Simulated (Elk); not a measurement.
## Magneto-optics of HoN (Fm-3m)

```
Ho N
1.0
     0.00000    2.43500    2.43500
     2.43500    0.00000    2.43500
     2.43500    2.43500    0.00000
Ho N
1 1
Direct
  0.00000 0.00000 0.00000
  0.50000 0.50000 0.50000
```

The source of the geometry is a structure as deposited in COD; atoms and cell stay fixed.

Settings: LDA, 12×12×12 k mesh, Fermi–Dirac smearing of 0.1 eV. Elk is version 11.2.3 with local patches, all-electron APW+lo. Site moments are integrated in spheres about the atoms. Seed fields start moments on Ho1↑.

Spin–orbit coupling is on, with moments along z. The ground state is converged again, to looser thresholds, on a 18×18×18 mesh, where the moments are read and the optical conductivity of independent particles is summed with a Lorentzian width of 0.4 eV and a Drude term of the same width. θ + iε = −σxy/(σxx √(1 + 4πiσxx/ω)) for light along z, polarised along x, and the spin magnetisation along +z, which has the majority spins' angular momentum along −z.

Site moments (μB): Ho1 3.73, N2 0.08. Cell moment 3.86 μB. Orbital moments in the spheres (μB, signed like the spin moments): Ho1 +4.431, N2 +0.005.

**Question.** Where is the Kerr rotation largest under 7 eV, and what does the spectrum look like?

**Answer.** -1.66° at 1.1 eV.
```json
{"ħω (eV)": "0.30", "rotation θ (°)": "-0.394", "ellipticity ε (°)": "+0.530", "Re σxx (10¹⁵ s⁻¹)": "2.97", "ω Im σxy (10³⁰ s⁻²)": "+0.038"}
{"ħω (eV)": "0.50", "rotation θ (°)": "-0.797", "ellipticity ε (°)": "+0.735", "Re σxx (10¹⁵ s⁻¹)": "2.49", "ω Im σxy (10³⁰ s⁻²)": "+0.117"}
{"ħω (eV)": "0.70", "rotation θ (°)": "-1.291", "ellipticity ε (°)": "+0.632", "Re σxx (10¹⁵ s⁻¹)": "2.19", "ω Im σxy (10³⁰ s⁻²)": "+0.214"}
{"ħω (eV)": "0.90", "rotation θ (°)": "-1.595", "ellipticity ε (°)": "+0.267", "Re σxx (10¹⁵ s⁻¹)": "1.96", "ω Im σxy (10³⁰ s⁻²)": "+0.268"}
{"ħω (eV)": "1.10", "rotation θ (°)": "-1.656", "ellipticity ε (°)": "-0.091", "Re σxx (10¹⁵ s⁻¹)": "1.82", "ω Im σxy (10³⁰ s⁻²)": "+0.270"}
{"ħω (eV)": "1.30", "rotation θ (°)": "-1.648", "ellipticity ε (°)": "-0.361", "Re σxx (10¹⁵ s⁻¹)": "1.81", "ω Im σxy (10³⁰ s⁻²)": "+0.280"}
{"ħω (eV)": "1.50", "rotation θ (°)": "-1.641", "ellipticity ε (°)": "-0.608", "Re σxx (10¹⁵ s⁻¹)": "1.90", "ω Im σxy (10³⁰ s⁻²)": "+0.333"}
{"ħω (eV)": "1.70", "rotation θ (°)": "-1.605", "ellipticity ε (°)": "-0.906", "Re σxx (10¹⁵ s⁻¹)": "2.03", "ω Im σxy (10³⁰ s⁻²)": "+0.443"}
{"ħω (eV)": "1.90", "rotation θ (°)": "-1.470", "ellipticity ε (°)": "-1.231", "Re σxx (10¹⁵ s⁻¹)": "2.19", "ω Im σxy (10³⁰ s⁻²)": "+0.609"}
{"ħω (eV)": "2.10", "rotation θ (°)": "-1.206", "ellipticity ε (°)": "-1.533", "Re σxx (10¹⁵ s⁻¹)": "2.34", "ω Im σxy (10³⁰ s⁻²)": "+0.785"}
{"ħω (eV)": "2.29", "rotation θ (°)": "-0.822", "ellipticity ε (°)": "-1.707", "Re σxx (10¹⁵ s⁻¹)": "2.43", "ω Im σxy (10³⁰ s⁻²)": "+0.861"}
{"ħω (eV)": "2.49", "rotation θ (°)": "-0.439", "ellipticity ε (°)": "-1.716", "Re σxx (10¹⁵ s⁻¹)": "2.43", "ω Im σxy (10³⁰ s⁻²)": "+0.800"}
{"ħω (eV)": "2.69", "rotation θ (°)": "-0.124", "ellipticity ε (°)": "-1.617", "Re σxx (10¹⁵ s⁻¹)": "2.35", "ω Im σxy (10³⁰ s⁻²)": "+0.678"}
{"ħω (eV)": "2.89", "rotation θ (°)": "+0.125", "ellipticity ε (°)": "-1.461", "Re σxx (10¹⁵ s⁻¹)": "2.26", "ω Im σxy (10³⁰ s⁻²)": "+0.569"}
{"ħω (eV)": "3.09", "rotation θ (°)": "+0.282", "ellipticity ε (°)": "-1.236", "Re σxx (10¹⁵ s⁻¹)": "2.22", "ω Im σxy (10³⁰ s⁻²)": "+0.482"}
{"ħω (eV)": "3.29", "rotation θ (°)": "+0.286", "ellipticity ε (°)": "-1.031", "Re σxx (10¹⁵ s⁻¹)": "2.23", "ω Im σxy (10³⁰ s⁻²)": "+0.433"}
{"ħω (eV)": "3.49", "rotation θ (°)": "+0.216", "ellipticity ε (°)": "-0.972", "Re σxx (10¹⁵ s⁻¹)": "2.24", "ω Im σxy (10³⁰ s⁻²)": "+0.450"}
{"ħω (eV)": "3.69", "rotation θ (°)": "+0.236", "ellipticity ε (°)": "-1.041", "Re σxx (10¹⁵ s⁻¹)": "2.24", "ω Im σxy (10³⁰ s⁻²)": "+0.517"}
{"ħω (eV)": "3.89", "rotation θ (°)": "+0.402", "ellipticity ε (°)": "-1.084", "Re σxx (10¹⁵ s⁻¹)": "2.25", "ω Im σxy (10³⁰ s⁻²)": "+0.563"}
{"ħω (eV)": "4.09", "rotation θ (°)": "+0.604", "ellipticity ε (°)": "-0.996", "Re σxx (10¹⁵ s⁻¹)": "2.27", "ω Im σxy (10³⁰ s⁻²)": "+0.549"}
{"ħω (eV)": "4.29", "rotation θ (°)": "+0.733", "ellipticity ε (°)": "-0.831", "Re σxx (10¹⁵ s⁻¹)": "2.31", "ω Im σxy (10³⁰ s⁻²)": "+0.499"}
{"ħω (eV)": "4.49", "rotation θ (°)": "+0.802", "ellipticity ε (°)": "-0.664", "Re σxx (10¹⁵ s⁻¹)": "2.36", "ω Im σxy (10³⁰ s⁻²)": "+0.444"}
{"ħω (eV)": "4.69", "rotation θ (°)": "+0.847", "ellipticity ε (°)": "-0.492", "Re σxx (10¹⁵ s⁻¹)": "2.42", "ω Im σxy (10³⁰ s⁻²)": "+0.372"}
{"ħω (eV)": "4.89", "rotation θ (°)": "+0.829", "ellipticity ε (°)": "-0.301", "Re σxx (10¹⁵ s⁻¹)": "2.49", "ω Im σxy (10³⁰ s⁻²)": "+0.270"}
{"ħω (eV)": "5.09", "rotation θ (°)": "+0.747", "ellipticity ε (°)": "-0.165", "Re σxx (10¹⁵ s⁻¹)": "2.59", "ω Im σxy (10³⁰ s⁻²)": "+0.195"}
{"ħω (eV)": "5.29", "rotation θ (°)": "+0.671", "ellipticity ε (°)": "-0.085", "Re σxx (10¹⁵ s⁻¹)": "2.74", "ω Im σxy (10³⁰ s⁻²)": "+0.136"}
{"ħω (eV)": "5.49", "rotation θ (°)": "+0.616", "ellipticity ε (°)": "-0.031", "Re σxx (10¹⁵ s⁻¹)": "2.90", "ω Im σxy (10³⁰ s⁻²)": "+0.078"}
{"ħω (eV)": "5.69", "rotation θ (°)": "+0.578", "ellipticity ε (°)": "+0.035", "Re σxx (10¹⁵ s⁻¹)": "3.04", "ω Im σxy (10³⁰ s⁻²)": "-0.005"}
{"ħω (eV)": "5.89", "rotation θ (°)": "+0.511", "ellipticity ε (°)": "+0.103", "Re σxx (10¹⁵ s⁻¹)": "3.20", "ω Im σxy (10³⁰ s⁻²)": "-0.107"}
{"ħω (eV)": "6.09", "rotation θ (°)": "+0.435", "ellipticity ε (°)": "+0.134", "Re σxx (10¹⁵ s⁻¹)": "3.40", "ω Im σxy (10³⁰ s⁻²)": "-0.180"}
{"ħω (eV)": "6.29", "rotation θ (°)": "+0.380", "ellipticity ε (°)": "+0.151", "Re σxx (10¹⁵ s⁻¹)": "3.62", "ω Im σxy (10³⁰ s⁻²)": "-0.248"}
{"ħω (eV)": "6.49", "rotation θ (°)": "+0.323", "ellipticity ε (°)": "+0.171", "Re σxx (10¹⁵ s⁻¹)": "3.82", "ω Im σxy (10³⁰ s⁻²)": "-0.325"}
{"ħω (eV)": "6.68", "rotation θ (°)": "+0.264", "ellipticity ε (°)": "+0.165", "Re σxx (10¹⁵ s⁻¹)": "3.98", "ω Im σxy (10³⁰ s⁻²)": "-0.343"}
{"ħω (eV)": "6.88", "rotation θ (°)": "+0.230", "ellipticity ε (°)": "+0.151", "Re σxx (10¹⁵ s⁻¹)": "4.19", "ω Im σxy (10³⁰ s⁻²)": "-0.347"}
```

Elk makes no search for lower states. An unnamed-code run of the same cell ends with similar spin moments, but no second code checked the orbital moments or the optical spectrum, which moves with the basis, the empty states and the mesh. Without U a semilocal functional puts the f levels too near the Fermi level, which can change moments and the order of magnetic states; site and cell moments are spin moments. With open f shells a run can end in a state that isn't the lowest. Elk adds the coupling by second variation, which makes splittings of heavy p states low. The state reached may lie above the lowest one, so it isn't offered as the ground state. The magnetic state is the one that this cell and start allow. It needn't be the compound's measured order, which may need a larger cell or be absent.

Run time: the Elk run behind this (2 atoms in its input) took 9 min of wall time on 2 threads of Arm Neoverse V2. Command: `OMP_NUM_THREADS=2 elk`. The host was shared, so the time is rough.
